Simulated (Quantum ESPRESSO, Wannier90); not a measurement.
**Tight-binding from DFT: MoSe2 monolayer**

Cell from Materials Project (mp-1018807), symmetrised, no further relaxation. Method: PBEsol plane waves in Quantum ESPRESSO 7.5 (PseudoDojo norm-conserving files, 69 Ry, no spin polarisation, no spin-orbit coupling), Bloch states on a 12×12×1 mesh through Γ, Wannier90 4.0.1. Density: 12×12×1 mesh, cold smearing 0.01 Ry. The layer is cut from the bulk entry, unrelaxed, and repeats every 17.3 Å along c. Spin-orbit coupling, left out, would split the p-like bands by a few tenths of an eV.

On the energy scale of pw.x, whose zero is arbitrary, the valence-band maximum lies at 1.08 eV.

Input w.win:

```
num_bands = 9
num_wann = 9
exclude_bands = 1-14,24-37
num_iter = 800
conv_tol = 1.0e-6
conv_window = 4
write_hr = true
write_u_matrices = true
begin projections
f=-0.3520,-0.3851,-0.3687:s
f=0.3083,0.0052,-0.3499:s
f=0.2048,0.1949,-0.2277:s
f=-0.0408,-0.2924,0.2001:s
f=-0.2841,0.2824,-0.4616:s
f=-0.3219,0.4966,-0.1728:s
f=-0.4246,0.4282,0.1765:s
f=0.2593,0.2350,0.1761:s
f=-0.4849,-0.0193,0.1400:s
end projections
begin unit_cell_cart
ang
    3.3260399420    0.0000000000    0.0000000000
   -1.6630199710    2.8804350838    0.0000000000
    0.0000000000    0.0000000000   17.3060629940
end unit_cell_cart
begin atoms_frac
Mo   0.0000000000  0.0000000000  0.0000000000
Se  -0.3333333333  0.3333333333 -0.0955174783
Se  -0.3333333333  0.3333333333  0.0955174783
end atoms_frac
mp_grid = 12 12 1
begin kpoints
0.0000000000 0.0000000000 0.0000000000
0.0000000000 0.0833333333 0.0000000000
0.0000000000 0.1666666667 0.0000000000
... (141 more lines: the 12x12x1 mesh through Gamma)
end kpoints
```

Input of pw2wannier90.x that gives the overlap and projection files (equivalent; here they were cut from one run over all bands):

```
&inputpp
  outdir = './out'
  prefix = 'pwscf'
  seedname = 'w'
  write_amn = .true.
  write_mmn = .true.
/
```

Output w.wout (banner and timings cut):

```
                                    ------
                                    SYSTEM
                                    ------

                              Lattice Vectors (Ang)
                    a_1     3.326040   0.000000   0.000000
                    a_2    -1.663020   2.880435   0.000000
                    a_3     0.000000   0.000000  17.306063

                   Unit Cell Volume:     165.79974  (Ang^3)

                        Reciprocal-Space Vectors (Ang^-1)
                    b_1     1.889089   1.090666  -0.000000
                    b_2     0.000000   2.181332   0.000000
                    b_3     0.000000  -0.000000   0.363063

 *----------------------------------------------------------------------------*
 |   Site       Fractional Coordinate          Cartesian Coordinate (Ang)     |
 +----------------------------------------------------------------------------+
 | mo   1   0.00000   0.00000   0.00000   |    0.00000   0.00000   0.00000    |
 | se   1  -0.33333   0.33333  -0.09552   |   -1.66302   0.96015  -1.65303    |
 | se   2  -0.33333   0.33333   0.09552   |   -1.66302   0.96015   1.65303    |
 *----------------------------------------------------------------------------*
                                ------------
                                K-POINT GRID
                                ------------

             Grid size = 12 x 12 x  1      Total points =  144

 *---------------------------------- MAIN ------------------------------------*
 |  Number of Wannier Functions               :                 9             |
 |  Number of Objective Wannier Functions     :                 9             |
 |  Number of input Bloch states              :                 9             |
 |  Output verbosity (1=low, 5=high)          :                 1             |
 |  Timing Level (1=low, 5=high)              :                 1             |
 |  Optimisation (0=memory, 3=speed)          :                 3             |
 |  Length Unit                               :               Ang             |
 |  Post-processing setup (write *.nnkp)      :                 F             |
 |  Using Gamma-only branch of algorithms     :                 F             |
 *----------------------------------------------------------------------------*
 *------------------------------- WANNIERISE ---------------------------------*
 |  Total number of iterations                :               800             |
 |  Number of CG steps before reset           :                 5             |
 |  Trial step length for line search         :             2.000             |
 |  Convergence tolerence                     :         0.100E-05             |
 |  Convergence window                        :                 4             |
 |  Iterations between writing output         :                 1             |
 |  Iterations between backing up to disk     :               100             |
 |  Write r^2_nm to file                      :                 F             |
 |  Write xyz WF centres to file              :                 F             |
 |  Write on-site energies <0n|H|0n> to file  :                 F             |
 |  Use guiding centre to control phases      :                 F             |
 |  Use phases for initial projections        :                 F             |
 *----------------------------------------------------------------------------*
 *-------------------------------- PLOTTING ----------------------------------*
 |  Plotting Hamiltonian in WF basis          :                 T             |
 *----------------------------------------------------------------------------*

       ... (k-mesh section left out)

 Starting a new Wannier90 calculation ...

 Reading overlaps from w.mmn

 Reading projections from w.amn

 *------------------------------- WANNIERISE ---------------------------------*
 +--------------------------------------------------------------------+<-- CONV
 | Iter  Delta Spread     RMS Gradient      Spread (Ang^2)            |<-- CONV
 +--------------------------------------------------------------------+<-- CONV

 ------------------------------------------------------------------------------
 Initial State
  WF centre and spread    1  (  0.523215, -2.058032, -0.851800 )    14.29671328
  WF centre and spread    2  (  2.154175,  0.950325, -0.952626 )    19.41237883
  WF centre and spread    3  (  0.472183,  0.983047, -1.276002 )     6.25279103
  WF centre and spread    4  (  0.263872, -1.107929,  0.975419 )    10.08527605
  WF centre and spread    5  ( -0.569575,  2.499122,  0.109806 )    66.25002190
  WF centre and spread    6  ( -1.700234,  1.159258, -2.005466 )     1.92502658
  WF centre and spread    7  ( -1.749108,  1.606266,  1.437231 )     8.20409087
  WF centre and spread    8  (  0.966241,  0.934294,  1.117788 )     8.85498037
  WF centre and spread    9  ( -1.415854,  0.420827,  1.455054 )     2.72665695
  Sum of centres and spreads ( -1.055084,  5.387179,  0.009403 )   138.00793585

      0     0.138E+03     0.0000000000      138.0079358776  <-- CONV
        O_D=     65.6789723 O_OD=     56.0663096 O_TOT=    138.0079359 <-- SPRD
 ------------------------------------------------------------------------------
      1    -0.268E+02    10.3494454573      111.2569566929  <-- CONV
        O_D=     43.5073250 O_OD=     51.4869776 O_TOT=    111.2569567 <-- SPRD
      2    -0.292E+01    10.5599232177      108.3340253747  <-- CONV
        O_D=     41.1080315 O_OD=     50.9633398 O_TOT=    108.3340254 <-- SPRD
      3    -0.120E+02     6.4059837978       96.3559860346  <-- CONV
        O_D=     33.6122225 O_OD=     46.4811095 O_TOT=     96.3559860 <-- SPRD
      4    -0.893E+01     4.7360391079       87.4233311718  <-- CONV
        O_D=     29.5896155 O_OD=     41.5710616 O_TOT=     87.4233312 <-- SPRD
      5    -0.900E+00    12.4803766018       86.5233091549  <-- CONV
        O_D=     28.7651246 O_OD=     41.4955305 O_TOT=     86.5233092 <-- SPRD
       ... (lines left out)
    100    -0.193E-02     0.4653839344       48.1751792170  <-- CONV
        O_D=     15.2846833 O_OD=     16.6278418 O_TOT=     48.1751792 <-- SPRD
       ... (lines left out)
    200     0.235E+00     0.5065069600       47.8905243796  <-- CONV
        O_D=     15.4498828 O_OD=     16.1779875 O_TOT=     47.8905244 <-- SPRD
       ... (lines left out)
    300    -0.415E+00     5.4898115881       47.5682088191  <-- CONV
        O_D=     14.7276317 O_OD=     16.5779231 O_TOT=     47.5682088 <-- SPRD
       ... (lines left out)
    400    -0.143E-01     0.1573822521       20.5933230132  <-- CONV
        O_D=      0.3352234 O_OD=      3.9954455 O_TOT=     20.5933230 <-- SPRD
       ... (lines left out)
    500    -0.220E-05     0.0016971665       19.8241707655  <-- CONV
        O_D=      0.3205622 O_OD=      3.2409545 O_TOT=     19.8241708 <-- SPRD
       ... (lines left out)
    507    -0.807E-06     0.0010675685       19.8241618153  <-- CONV
        O_D=      0.3205505 O_OD=      3.2409573 O_TOT=     19.8241618 <-- SPRD
    508    -0.563E-06     0.0009841787       19.8241612521  <-- CONV
        O_D=      0.3205503 O_OD=      3.2409569 O_TOT=     19.8241613 <-- SPRD
    509    -0.502E-06     0.0010270201       19.8241607505  <-- CONV
        O_D=      0.3205510 O_OD=      3.2409557 O_TOT=     19.8241608 <-- SPRD
             <<<     Delta < 1.000E-06  over  4 iterations     >>>
             <<< Wannierisation convergence criteria satisfied >>>
 Final State
  WF centre and spread    1  (  0.665535, -2.304534, -1.059873 )     2.09797922
  WF centre and spread    2  (  1.662996,  1.728614, -1.059857 )     2.09795983
  WF centre and spread    3  (  0.997501,  0.575903, -1.059887 )     2.09792774
  WF centre and spread    4  ( -0.665315, -2.304553,  1.059567 )     2.09802995
  WF centre and spread    5  ( -1.663163,  4.800775, -0.000001 )     3.99878898
  WF centre and spread    6  ( -1.663014,  0.960159, -2.086906 )     1.61880160
  WF centre and spread    7  ( -1.662884,  1.728555,  1.059746 )     2.09798058
  WF centre and spread    8  (  1.662567,  0.960286,  2.086887 )     1.61892276
  WF centre and spread    9  ( -0.997244,  0.575809,  1.060327 )     2.09777003
  Sum of centres and spreads ( -1.663020,  6.721015,  0.000004 )    19.82416070

         Spreads (Ang^2)       Omega I      =    16.262654047
        ================       Omega D      =     0.320551021
                               Omega OD     =     3.240955682
    Final Spread (Ang^2)       Omega Total  =    19.824160751
```
